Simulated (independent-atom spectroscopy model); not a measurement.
**X-ray reflectivity of CuO / Si / BaTiO₃ / ZrN / GaAs**

Simulated: specular X-ray reflectivity by Parratt recursion with Névot-Croce roughness and Henke factors; no beam divergence or background; θ is the grazing angle of incidence, not 2θ. Photon energy 17479.3 eV; layers from the top.

| layer | density (g/cm³) | thickness (nm) | roughness of its top (nm) |
| --- | --- | --- | --- |
| CuO | 6.15 | 10.8 | 0.81 |
| Si | 2.26 | 6.08 | 0.32 |
| BaTiO₃ | 5.47 | 16.5 | 0.75 |
| ZrN | 6.72 | 33.2 | 0.6 |
| GaAs | 5.32 | substrate | 0.57 |

| θ (°) | log₁₀ R |
| --- | --- |
| 0.06 | -0.01 |
| 0.07 | -0.02 |
| 0.08 | -0.02 |
| 0.09 | -0.02 |
| 0.1 | -0.03 |
| 0.11 | -0.03 |
| 0.12 | -0.04 |
| 0.13 | -0.06 |
| 0.14 | -0.23 |
| 0.15 | -0.12 |
| 0.16 | -0.26 |
| 0.17 | -0.32 |
| 0.18 | -0.36 |
| 0.19 | -0.48 |
| 0.2 | -0.74 |
| 0.21 | -1.05 |
| 0.22 | -1.75 |
| 0.23 | -1.97 |
| 0.24 | -4.78 |
| 0.25 | -2.73 |
| 0.26 | -2.15 |
| 0.27 | -1.71 |
| 0.28 | -1.80 |
| 0.29 | -1.88 |
| 0.3 | -1.92 |
| 0.31 | -2.26 |
| 0.32 | -2.21 |
| 0.33 | -2.20 |
| 0.34 | -2.47 |
| 0.35 | -2.47 |
| 0.36 | -2.67 |
| 0.37 | -3.01 |
| 0.38 | -2.76 |
| 0.39 | -2.91 |
| 0.4 | -3.33 |
| 0.41 | -3.48 |
| 0.42 | -4.11 |
| 0.43 | -3.67 |
| 0.44 | -3.49 |
| 0.45 | -3.37 |

The reflectivity stays below one half from 0.17° on. Away from its ends the grid shows 5 minima deeper than 0.02 in log₁₀ R, and log₁₀ R is -3.4 at 0.45°. Above the critical angle this step would barely resolve the fastest fringes.
